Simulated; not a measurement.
According to DFT-PBE with PAW potentials, TiO2 in the monoclinic phase (P2_1/c; Ti on 4e, O on 4e, O on 4e) relaxes to a = 4.855 Å, b = 4.905 Å, c = 5.105 Å, β = 100.3°. Against the elements it lies at -2.97 eV/atom, with no fitted shifts.

The Kohn–Sham gap is 2.36 eV (indirect). Electrons at the band edge weigh 1.6, 5.1, 5.1 mₑ (principal values). The hole mass is 0.38, 3.1, 16 mₑ (principal values).

The first step of the workflow began from a Materials Project structure, measured or hypothetical; the Crystallography Open Database files this formula in space group No. 14, but the cells were not matched. It is not the phase usual at ambient conditions (space group No. 61, 136, 141). The cell was relaxed with PBE under the symmetry of its start; whether a distortion lowers the energy is not shown. The run is not spin-polarised. The references are the lowest solids computed at this level, not always the standard phases (solids in place of the gases).

Potentials: the later of the program's two PAW sets.
